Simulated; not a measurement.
The relaxed structure here is a generated cell of MnSi: the first start was made by a random draw of sites in a space group, and the end was not matched to a known phase here, so it may be hypothetical. Known forms of MnSi include space group No. 198.

The end point of a relaxation of MnSi. Computed with PBEsol (plane waves to 420 eV, PAW, scalar-relativistic).

```cif
data_MnSi
_chemical_formula_sum 'Mn1 Si1'
_space_group_name_H-M_alt 'P 1'
_space_group_IT_number 1
_cell_length_a 3.30348
_cell_length_b 3.30348
_cell_length_c 2.64586
_cell_angle_alpha 90.000
_cell_angle_beta 90.000
_cell_angle_gamma 90.000
loop_
_space_group_symop_operation_xyz
  'x, y, z'
loop_
_atom_site_label
_atom_site_type_symbol
_atom_site_fract_x
_atom_site_fract_y
_atom_site_fract_z
_atom_site_occupancy
Mn1 Mn 0.50000 0.50000 0.50000 1
Si1 Si 0.00000 0.00000 0.50000 1
```

Problem. Find the space group and the Wyckoff positions (tolerance 0.01 Å).

Solution. Space group P4/mmm (No. 123); a = b = 3.303 Å, c = 2.646 Å, α = β = γ = 90.00°

| atom | site | symmetry | x | y | z |
|---|---|---|---|---|---|
| Mn | 1d | 4/mmm | 0.5000 | 0.5000 | 0.5000 |
| Si | 1b | 4/mmm | 0.0000 | 0.0000 | 0.5000 |

Problem. Give the shortest distances between elements (the closest pairs, up to four, under 3.6 Å).

Solution. Mn–Si 2.34 Å; Mn–Mn 2.65 Å; Si–Si 2.65 Å.

| Property | Result |
|---|---|
| Volume per atom | 14.44 Å³ |
| Band gap | no gap (metallic) |
| Density of states at the Fermi level | about 0.60 states/eV/atom (0.05 eV Fermi–Dirac broadening, 14×14×17 k-mesh) |
| Magnetic moment | net 1.23 μB/atom, ferromagnetic |

Spin state reached: ferromagnetic (net 1.23 μB/atom), from parallel starting moments; other spin orders were not run from this start.

The run could not lose the symmetry of its start, so the end can be a saddle point.

All atoms sit on sites fixed by symmetry, so only the cell could relax.
